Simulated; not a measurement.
An input:

Input:
```yaml
crystal:
  lattice:
    - [-2.1408866315, 2.1408866315, 5.0480224562]
    - [2.1408866315, -2.1408866315, 5.0480224562]
    - [2.1408866315, 2.1408866315, -5.0480224562]
  atoms:
    - { symbol: Eu, position: [0.0, 0.0, 0.0] }
    - { symbol: Ge, position: [0.6366520716, 0.6366520716, 0.0] }
    - { symbol: Ge, position: [0.3633479284, 0.3633479284, 0.0] }
    - { symbol: Ru, position: [0.25, 0.75, 0.5] }
    - { symbol: Ru, position: [0.75, 0.25, 0.5] }
kpoints:
  mp_grid: { grid: [13, 13, 13] }
hamiltonian:
  xc: r2scan
  pseudopotentials: { kind: paw }
magnetization: { spin_polarized: true }
scf:
  occupations: { method: gaussian, width: 0.05 }
relax:
  f_tol: 0.01
  max_steps: 60
  cell: { stress_tol: 0.015 }
output: { eigenvalues: true, populations: true }
```

Task: How many symmetry operations and irreducible k-points will the run report?

Result: 16 operations, 196 of 2197 k-points.

Task: With a cutoff of 500 eV, how many plane waves at Γ?

Result: 2331.

It took roughly 9 core-minutes on shared server cores.

Space group I4/mmm. The first step of the workflow began from a Materials Project structure, measured or hypothetical; the Crystallography Open Database copy checked does not list it. Whether it is the stable phase at ambient conditions was not checked. The cell was relaxed with r²SCAN under the symmetry of its start; whether a distortion lowers the energy is not shown. The run started spin-polarised, from site moments left out of the input above, and ended ferromagnetic (one Eu per cell); this order was chosen from 2 collinear starts compared on coarse meshes (ties went to the first, and starts can fall back to one state), not a proven ground state. The 4f shell is in the valence, and the state reached may lie above the lowest one. No Hubbard U is applied. Scalar-relativistic: spin–orbit coupling is off unless named, which matters more the heavier the elements.

Potentials: the later of the program's two PAW sets.

The program is a plane-wave DFT code.
